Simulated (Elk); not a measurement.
LuAs (Fm-3m): loss function against momentum transfer

```
Lu As
1.0
     0.00000    2.83819    2.83819
     2.83819    0.00000    2.83819
     2.83819    2.83819    0.00000
Lu As
1 1
Direct
  0.50000 0.50000 0.50000
  0.00000 0.00000 0.00000
```

The conventional cell has a = 5.676 Å, b = 5.676 Å, c = 5.676 Å, α = 90.00°, β = 90.00°, γ = 90.00°. Lu (atom 1) has 6 As at 2.84 Å as nearest neighbours. As (atom 2) is surrounded by 6 Lu at 2.84 Å.

Unless marked otherwise, the numbers come from LDA, all-electron APW+lo in Elk 11.2.3 with local patches, scalar-relativistic. k mesh 8×8×8, line width of 0.109 eV, RKmax 7.5. Cell and positions are as listed in the database, not relaxed. This phase needn't be the one found at ambient conditions.

Random-phase approximation with local fields up to 2.2 bohr⁻¹ and an energy cutoff (emaxrf) of 36 eV, q along [110], window to 25 eV, curves smoothed by a further Gaussian of 0.3 eV.

Question: Where does the highest loss peak inside the window lie at each momentum transfer?

Answer: 

```
q (Å⁻¹)  peak (eV)  height
  0.391      18.26    2.50
  0.783      18.95    1.68
  1.174      22.18    1.10
```

The highest peak can change from one feature to another as q grows.

Question: Tabulate −Im 1/ε(q, E).

Answer: 

```
E (eV)  q = 0.39  q = 0.78  q = 1.17
   0.8     0.007     0.004     0.004
   1.4     0.025     0.012     0.013
   2.0     0.044     0.027     0.022
   2.6     0.055     0.042     0.036
   3.2     0.073     0.061     0.051
   3.8     0.074     0.073     0.066
   4.4     0.081     0.093     0.084
   5.0     0.092     0.104     0.104
   5.6     0.111     0.113     0.126
   6.2     0.136     0.127     0.144
   6.8     0.160     0.148     0.154
   7.4     0.156     0.149     0.176
   8.0     0.158     0.169     0.214
   8.6     0.180     0.212     0.229
   9.2     0.191     0.246     0.259
   9.8     0.229     0.285     0.284
  10.4     0.338     0.334     0.262
  11.0     0.496     0.415     0.273
  11.6     0.587     0.450     0.333
  12.2     0.632     0.488     0.391
  12.8     0.709     0.566     0.404
  13.4     0.855     0.683     0.405
  14.0     1.096     0.756     0.433
  14.6     1.314     0.861     0.488
  15.2     1.323     0.816     0.585
  15.8     1.455     0.925     0.566
  16.4     1.527     0.918     0.629
  17.0     1.780     1.128     0.647
  17.6     2.230     1.391     0.731
  18.2     2.502     1.465     0.880
  18.8     2.187     1.665     0.781
  19.4     1.813     1.556     0.759
  20.0     1.444     1.554     0.824
  20.6     1.052     1.515     0.895
  21.2     0.772     1.377     0.975
  21.8     0.620     1.067     1.079
  22.4     0.478     0.860     1.087
  23.0     0.367     0.732     0.990
  23.6     0.357     0.642     1.004
  24.2     0.325     0.510     0.874
  24.8     0.289     0.478     0.798
```

Limits of these numbers: this read-out of Elk was held against a second program or published values on a few crystals only; spectra summed at the mesh points alone; local fields cut at few waves; the k mesh is coarse, so small wiggles aren't features, and a higher peak can lie above the window.

Run times: 3 timed runs behind this (inputs of 2 atoms) took 10 min of wall time each, on one thread of Arm Neoverse V2. Launch command: `OMP_NUM_THREADS=1 elk`. The hosts were shared, so the times are rough.
